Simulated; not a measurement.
Stress against strain in MgS

```xyz
2
Lattice="0.0000 2.6016 2.6016 2.6016 0.0000 2.6016 2.6016 2.6016 0.0000" Properties=species:S:1:pos:R:3 pbc="T T T"
Mg    0.0000    0.0000    0.0000
S     2.6016    2.6016    2.6016
```

Atoms are numbered in the order listed.

Conventional cell: a = 5.203 Å, b = 5.203 Å, c = 5.203 Å, α = 90.00°, β = 90.00°, γ = 90.00°. Mg (atom 1) is surrounded by 6 S at 2.60 Å. S (atom 2) is surrounded by 6 Mg at 2.60 Å.

The cell is COD entry 9008672, as deposited and not checked against the literature; nothing was relaxed.

The calculation used DFT, PBEsol, all-electron LAPW, scalar-relativistic.

Sampling and basis: a Γ-centred 10×10×10 k mesh, Fermi–Dirac smearing of 0.03 eV, basis error target 0.25 meV/atom, no spin polarisation.

The strain is applied along the Cartesian axes of the cell as listed (the other components stay zero). Fractional coordinates are held (clamped ions).

σ is the change of stress from the unstrained cell, whose pressure is -0.96 GPa (positive in compression); in σ tension is positive, so slopes are stress–strain coefficients at that pressure.

Only quantities that a quadratic follows smoothly over the whole series are listed; rougher ones are left out.

```
    εzz  σzz (GPa)  σxx (GPa)
-0.0200      -3.25      -0.82
-0.0100      -1.53      -0.40
 0.0000       0.00       0.00
 0.0200       2.55       0.76
```

Q: Fit the series and read off the stiffness at zero strain.

A: Least-squares fits y = p0 + p1 x + p2 x² to the rows give σzz (GPa): p1 = 145, p2 = -880; σxx (GPa): p1 = 39.5, p2 = -77. So C11 = 145 GPa and C12 = 39 GPa, which gives B = (C11 + 2 C12)/3 = 74 GPa.

Q: One run, at εzz = 0.0100, is withheld. Predict its row.

A: The fits give 1.36, 0.39; the run gave 1.35, 0.39.

Run times: 5 timed runs behind this (inputs of 2 atoms) took 6.7 to 8.8 s of wall time each (median 7.1 s), on one thread of Arm Neoverse V2 or Intel Xeon 6975P-C (Granite Rapids). Launch command: `dft run input.yaml --threads 1 --pin off --max-ram 3072MiB --backend cpu --events-out ev --progress --plain --runs-dir out`. The hosts were shared, so the times are rough. The program was a development build.
